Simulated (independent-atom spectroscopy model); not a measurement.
## X-ray reflectivity of W / ZrO₂ / Pd / Ag / SrTiO₃

Model calculation of the specular X-ray reflectivity by Parratt recursion with Névot-Croce roughness and Henke factors; no beam divergence or background; θ is the grazing angle of incidence, not 2θ. Photon energy 10000 eV; layers from the top.

```csv
layer,density (g/cm³),thickness (nm),roughness of its top (nm)
W,16.69,34.7,0.31
ZrO₂,4.99,14.1,0.94
Pd,11.89,6.01,0.12
Ag,9.91,38.9,0.49
SrTiO₃,5.12,substrate,0.27
```

(θ (°), log₁₀ R): (0.060, -0.01), (0.070, -0.01), (0.080, -0.01), (0.090, -0.01), (0.100, -0.01), (0.110, -0.02), (0.120, -0.02), (0.130, -0.02), (0.140, -0.02), (0.150, -0.02), (0.160, -0.02), (0.170, -0.03), (0.180, -0.03), (0.190, -0.03), (0.200, -0.03), (0.210, -0.03), (0.220, -0.04), (0.230, -0.04), (0.240, -0.04), (0.250, -0.04), (0.260, -0.05), (0.270, -0.05), (0.280, -0.06), (0.290, -0.06), (0.300, -0.06), (0.310, -0.07), (0.320, -0.07), (0.330, -0.08), (0.340, -0.09), (0.350, -0.10), (0.360, -0.12), (0.370, -0.14), (0.380, -0.17), (0.390, -0.22), (0.400, -0.33), (0.410, -0.51), (0.420, -0.56), (0.430, -0.59), (0.440, -0.86), (0.450, -1.15), (0.460, -0.88), (0.470, -0.82), (0.480, -0.95), (0.490, -1.40), (0.500, -1.50), (0.510, -1.21), (0.520, -1.22), (0.530, -1.28), (0.540, -1.45), (0.550, -1.58)

The reflectivity stays below one half from 0.4° on. Away from its ends the grid shows 2 minima deeper than 0.02 in log₁₀ R, and log₁₀ R is -1.6 at 0.55°. Above the critical angle this step would barely resolve the fastest fringes.
